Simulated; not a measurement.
## Property card for WC

WC:
```cif
data_CW
_chemical_formula_sum 'W1 C1'
_space_group_name_H-M_alt 'P 1'
_space_group_IT_number 1
_cell_length_a 2.71614
_cell_length_b 2.71614
_cell_length_c 2.71614
_cell_angle_alpha 90.000
_cell_angle_beta 90.000
_cell_angle_gamma 90.000
loop_
_space_group_symop_operation_xyz
  'x, y, z'
loop_
_atom_site_label
_atom_site_type_symbol
_atom_site_fract_x
_atom_site_fract_y
_atom_site_fract_z
_atom_site_occupancy
W1 W 0.00000 0.00000 0.00000 1
C1 C 0.50000 0.50000 0.50000 1
```

Space group Pm-3m (No. 221), CsCl type; conventional cell a = b = c = 2.716 Å, α = β = γ = 90.00°.

Method: the unnamed program at the r²SCAN level (PAW). The cell and atoms are relaxed at this level. Other levels are named where they apply.

**Cell and energy**

- Volume per atom = 10.02 Å³
- Density = 16.23 g/cm³
- Formation energy from the elements (no fitted shifts) = 0.79 eV/atom

**Electronic structure**

- Electronic character: metallic (no gap)
- Density of states at the Fermi level: 0.30 states/eV per atom (mean over ±0.08 eV)
- Gap with spin–orbit coupling: none (metallic)

**Mechanics**

Bulk modulus (Birch–Murnaghan fit): 384 GPa
Pressure derivative B′: 4.3
Elastic constants (relaxed ions, GPa): C11 = 1010, C12 = 63.8, C44 = 170
Mechanical stability: stable (all eigenvalues of C positive)
Hill bulk and shear moduli: 381 and 260 GPa
Young's modulus: 636 GPa
Poisson's ratio: 0.22
Debye temperature from the elastic constants: 612 K

**Charges**

- Bader charges: W +1.40, C -1.40 e

A made-up cell: these elements were put on the sites of a structure type; neither database checked (COD, Materials Project) lists it. It is not the phase usual at ambient conditions (space group No. 187). The r²SCAN relaxation kept the symmetry of its start; its stability against distortions is not shown here. No spin polarisation was allowed. As this level gives no gap, shear constants depend on the k-mesh and smearing (Fermi–Dirac, 0.1 eV here). The references are the lowest solids computed at this level, not always the standard phases. Spin–orbit coupling is left out wherever it is not named.

Potentials: the earlier of the program's two PAW sets. The files were generated under PBE; for other functionals the program regenerates the frozen cores, and for LDA and PBEsol the local potential too.
